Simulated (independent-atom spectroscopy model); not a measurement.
Calculated: angle-resolved photoelectron peak ratio of a uniform film on a substrate, with effective attenuation lengths from TPP-2M inelastic mean free paths (nominal band gaps) corrected for elastic scattering by the single-scattering albedo, Dirac-Hartree-Slater cross sections, magic-angle geometry in the dipole approximation. Angles are from the surface normal. Film HfN (13.51 g/cm³) on MgO (3.58 g/cm³), photon energy 1486.7 eV, peaks Hf 4d5/2 (film) and Mg 1s (substrate).

Attenuation lengths: 1.46 nm for the film peak in the film, 0.443 nm for the substrate peak in the film and 0.545 nm in the substrate.

Q: The model is R = R∞·[1 − exp(−d/(L_f cos θ))]/exp(−d/(L_s cos θ)), with L_f and L_s the lengths of the film and substrate peaks in the film, and R∞ = 1.637 the ratio of the two bulk signals. How thick is the film?

```
emission angle (°)  film/substrate ratio
                 0                  3.24
                10                  3.36
                20                  3.77
                30                  4.64
                40                  6.49
                45                  8.19
                50                  11.0
                55                  16.1
```

A: d = 0.72 nm. At normal emission 1 − exp(−d/L_f) = 0.389 and exp(−d/L_s) = 0.197, which gives R ≈ 3.24.
